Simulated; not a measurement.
Data sheet: LaCl₃ (DFT)

LaCl3:
```xyz
8
Lattice="7.5476 0.0000 0.0000 -3.7738 6.5364 0.0000 0.0000 0.0000 4.3791" Properties=species:S:1:pos:R:3 pbc="T T T"
La     3.7738     2.1788     3.2843
La     0.0000     4.3576     1.0948
Cl     1.9778     4.5527     3.2843
Cl     1.7960     1.9837     1.0948
Cl     4.5937     3.9892     1.0948
Cl    -0.8199     2.5473     3.2843
Cl    -1.1579     5.9729     3.2843
Cl     4.9317     0.5636     1.0948
```

Space group P6_3/m (No. 176); conventional cell a = b = 7.548 Å, c = 4.379 Å, α = β = 90.00°, γ = 120.00°.

Method: plane-wave PAW r²SCAN. Structure relaxed to zero pressure with the same functional. Other levels are named where they apply.

### Cell and energy

```
Quantity                                                              Value
-----------------------------------------------------  --------------------
Volume per atom                                                    27.01 Å³
Density                                                          3.77 g/cm³
Formation energy from the elements (no fitted shifts)  -262 kJ/mol of atoms
```

### Electronic structure

```
Quantity                                                                                               Value
--------------------------------------------  --------------------------------------------------------------
Band gap                                                                                  4.34 eV (indirect)
Valence-band maximum                                                                                    at M
Conduction-band minimum                       on the Γ–A line, 96 % of the way from Γ (2 equivalent valleys)
Smallest direct gap on the standard path                                                             4.42 eV
Hole effective mass                                                      1.3, 1.5, 2.8 mₑ (principal values)
Hole effective mass with spin–orbit coupling                             1.1, 1.1, 1.3 mₑ (principal values)
HSE06 gap on the r²SCAN cell                                                                         5.76 eV
Gap with spin–orbit coupling                                                                         4.28 eV
```

### Mechanics

```
Item                                  Result
----------------------------------  --------
Bulk modulus (Birch–Murnaghan fit)  33.1 GPa
Pressure derivative B′                   5.3
```

### Charges

```
Quantity                     Result
-------------  --------------------
Bader charges  La +2.15, Cl -0.72 e
```

The workflow started from a Materials Project entry (that database holds measured and hypothetical structures alike); the Crystallography Open Database copy checked does not list it. Whether it is the stable phase at ambient conditions was not checked. Symmetry was held in the r²SCAN relaxation; whether a distortion lowers the energy is not shown. The references are the lowest solids computed at this level, not always the standard phases (solids in place of the gases). Scalar-relativistic: spin–orbit coupling is off unless named, which matters more the heavier the elements.

Potentials: the later of the program's two PAW sets.
